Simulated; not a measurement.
LaB$_{6}$ in space group Pm-3m (No. 221; La on 1a, B on 6f), the unnamed program at the PBEsol level (PAW), all energies at zero smearing, with the estimated change up to a 700 eV cutoff added, with one set of potentials and settings (totals compare only within such a set). Cell of 7 atoms (1 La, 6 B): -7081.439 eV.

| element | reference phase | E (eV/atom) |
|---|---|---|
| La | P6_3/mmc, 4 atoms in the cell | -6161.4715 |
| B | R-3m, 12 atoms in the cell | -152.6704 |

Formation energy per atom, worked out: (-7081.439 − 1×(-6161.4715) − 6×(-152.6704))/7 = -0.564 eV/atom (-54 kJ per mol of atoms), at 0 K, without zero-point energy or fitted corrections.

The cell was relaxed with PBEsol under the symmetry of its start; of distortions, only those at the zone centre were tested. The references are the lowest solids computed at this level, not always the standard phases. Spin–orbit coupling is left out wherever it is not named.

Potentials: the earlier of the program's two PAW sets. The files were generated under PBE; for other functionals the program regenerates the frozen cores, and for LDA and PBEsol the local potential too.
